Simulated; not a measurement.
A starting guess for AlMo₂C:

```
CELL_PARAMETERS angstrom
      3.04755     0.00000     0.00000
     -1.52378     2.63926     0.00000
      0.00000     0.00000    13.14887
ATOMIC_POSITIONS crystal
  Al 0.66667 0.33333 0.25000
  Al 0.33333 0.66667 0.75000
  Mo 0.66667 0.33333 0.91065
  Mo 0.33333 0.66667 0.08935
  Mo 0.33333 0.66667 0.41065
  Mo 0.66667 0.33333 0.58935
  C  0.00000 0.00000 0.00000
  C  0.00000 0.00000 0.50000
```

Question: What pressure and largest force component does plane-wave PAW r²SCAN find here?

Answer: 0.1 GPa and 0.07 eV/Å.

Question: Cell and atoms are relaxed under the start's symmetry. What changes?

Answer: The volume shrinks by 0.1 % and the energy changes by -6 meV/atom; space group P6_3/mmc. Structure at the end of this first relaxation, on a coarse k-mesh:
```
CELL_PARAMETERS angstrom
      3.00965     0.00000     0.00000
     -1.50483     2.60644     0.00000
      0.00000     0.00000    13.46642
ATOMIC_POSITIONS crystal
  Al 0.66667 0.33333 0.25000
  Al 0.33333 0.66667 0.75000
  Mo 0.66667 0.33333 0.91071
  Mo 0.33333 0.66667 0.08929
  Mo 0.33333 0.66667 0.41071
  Mo 0.66667 0.33333 0.58929
  C  0.00000 0.00000 0.00000
  C  0.00000 0.00000 0.50000
```

The start of the workflow was typed in or built on a structure type; neither database checked (COD, Materials Project) lists it. Its standing as an ambient phase is unchecked. The cell was relaxed with r²SCAN under the symmetry of its start; its stability against distortions is not shown here. No spin polarisation was allowed.

Potentials: the earlier of the program's two PAW sets. The files were generated under PBE; for other functionals the program regenerates the frozen cores, and for LDA and PBEsol the local potential too.
